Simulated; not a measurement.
SnTe (rock salt, space group No. 225) under volume change, DFT-PBE with PAW potentials, scaled uniformly.

```
V (Å³/atom)  E − E(relaxed) (meV/atom)  P (GPa)  gap on the k-mesh (eV)
-----------  -------------------------  -------  ----------------------
29.952                            40.0     4.72                    0.23
30.940                            16.8     2.86                    0.13
31.927                             4.1     1.29                    0.04
32.915                             0.0     0.06                    0.05
33.902                               …        …                       …
34.890                               …        …                       …
35.877                            28.1    -2.86                    0.27
```

**Question.** What belongs in the gaps?

**Answer.** 
- 34.890, E − E(relaxed) (meV/atom): 12.9
- 34.890, P (GPa): -2.04
- 34.890, gap on the k-mesh (eV): 0.20
- 33.902, E − E(relaxed) (meV/atom): 3.2
- 33.902, P (GPa): -1.07
- 33.902, gap on the k-mesh (eV): 0.13

**Question.** What does a third-order Birch–Murnaghan fit give for V₀, B₀ and B′?

**Answer.** V₀ = 32.93 Å³/atom, B₀ = 40.2 GPa, B′ = 4.4.

Space group Fm-3m (rock salt). Symmetry was held in the PBE relaxation. Spin–orbit coupling is left out wherever it is not named. The gaps are read on an 8 × 8 × 8 k-mesh only. Under compression the band edges at L swap, and without spin–orbit coupling the inverted bands cross at k-points that the mesh misses, so the gap that seems to reopen at small volumes is not a true gap.

Potentials: the earlier of the program's two PAW sets.
